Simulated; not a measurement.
LiCl:
```
CELL_PARAMETERS angstrom
      0.00000     2.53237     2.53237
      2.53237     0.00000     2.53237
      2.53237     2.53237     0.00000
ATOMIC_POSITIONS crystal
  Li 0.00000 0.00000 0.00000
  Cl 0.50000 0.50000 0.50000
```

Relaxed with PBEsol.

Question: Decompose the optical modes at the zone centre into irreducible representations, and say which are infrared and Raman allowed.

Answer: Point group m-3m: Γ_opt = T1u. Infrared: T1u. Raman: none.

Question: Assign frequencies (DFPT, PBEsol in a plane-wave PAW code; without the LO–TO term).

Answer: T1u 206 cm⁻¹.

Space group Fm-3m (rock salt). The cell was relaxed with PBEsol under the symmetry of its start.

Potentials: the earlier of the program's two PAW sets. The files were generated under PBE; for other functionals the program regenerates the frozen cores, and for LDA and PBEsol the local potential too.
